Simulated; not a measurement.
## Structures of BaCd$_{3}$: which is lowest?

Plane-wave DFT with scalar-relativistic PAW potentials, cutoff 420 eV, Γ-centred meshes chosen by cell and gap, Gaussian smearing with energies taken to zero width. Every cell was relaxed (cell and atoms) in a run of its own, within the symmetry of its start. Functional: PBE.

Relaxed structures (starts from databases or built by putting these elements on another compound's sites):
A. Pm-3n, 8 atoms in the computed cell, a = 6.349 Å; sites (symmetry × multiplicity) Ba m-3. × 2, Cd -4m.2 × 6; start: built
B. Pm-3m, 4 atoms in the computed cell, a = 5.062 Å; sites (symmetry × multiplicity) Ba m-3m × 1, Cd 4/mm.m × 3; start: built

Rank them by energy. Could pressure change the order?

```csv
structure,group,E − E(lowest) (meV/atom),V (Å³/atom),gap on mesh (eV)
A,Pm-3n,0.0,31.99,0.00
B,Pm-3m,7.4,32.42,0.00
```

A is lowest, 7 meV/atom under B. The lowest is also the densest of these, so pressure wouldn't bring one of the others in at first order. Other structures may lie lower than all of these, and vibrations aren't counted.

Spin-orbit coupling is left out, which matters for the bands of heavy elements.

Of two timed runs behind this (PBE cell relaxation; inputs of 4 to 8 atoms), the shorter took 35 s of wall time and the longer 59 s, on one thread of Intel Xeon 6975P-C (Granite Rapids). The hosts were shared with other jobs. The program was a development build.
